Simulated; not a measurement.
Data:

ScAl3:
```xyz
4
Lattice="4.0311 0.0000 0.0000 0.0000 4.0311 0.0000 0.0000 0.0000 4.0311" Properties=species:S:1:pos:R:3 pbc="T T T"
Sc     0.0000     0.0000     0.0000
Al     2.0156     0.0000     2.0156
Al     0.0000     2.0156     2.0156
Al     2.0156     2.0156     0.0000
```

This is the LDA-relaxed structure.

All from the unnamed program at the LDA level (PAW), unless another level is named. Predict the Hill bulk and shear moduli.

96.6 and 79.2 GPa.

What about the highest zone-centre frequency?

42.4 meV.

Predict the elastic constants (relaxed ions, GPa).

C11 = 200, C12 = 45.1, C44 = 80.5.

Space group Pm-3m (Cu3Au type). The LDA relaxation kept the symmetry of its start. No spin polarisation was allowed. As this level gives no gap, shear constants depend on the k-mesh and smearing (Fermi–Dirac, 0.1 eV here).

Potentials: the earlier of the program's two PAW sets. The files were generated under PBE; for other functionals the program regenerates the frozen cores, and for LDA and PBEsol the local potential too.
